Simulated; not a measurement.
Re2B (P4/nmm) was relaxed and computed twice (plane waves, PAW), once with PBE and once with PBEsol.

```
                                                                 run 1                                                                      run 2
--------------------  ------------------------------------------------  -------------------------------------------------------------------------
cell                  a = b = 3.505 Å, c = 5.940 Å, α = β = γ = 90.00°  a = 3.538 Å, b = 3.538 Å, c = 5.975 Å, α = 90.00°, β = 90.00°, γ = 90.00°
ΔH_f (eV/atom)                                                    0.31                                                                       0.33
B₀ by P(V) fit (GPa)                                               339                                                                        316
```

Q: Which run used which functional?

A: Run 1 is PBEsol, run 2 is PBE.

Constructed cells (a structure type filled with these elements, in neither database checked): Re2B, P4/nmm (Re on 2a, Re on 2c, B on 2c). All cells were relaxed under the symmetry of their starts (and spin orders); stability against distortions was not tested throughout. Named crystals with no word on spin ran without spin polarisation. Scalar-relativistic: spin–orbit coupling is off unless named, which matters more the heavier the elements.

Potentials: the earlier of the program's two PAW sets. The files were generated under PBE; for other functionals the program regenerates the frozen cores, and for LDA and PBEsol the local potential too.

The program is a plane-wave DFT code.

Formation energies count from the lowest solids of the elements computed at the same level, not from gases.
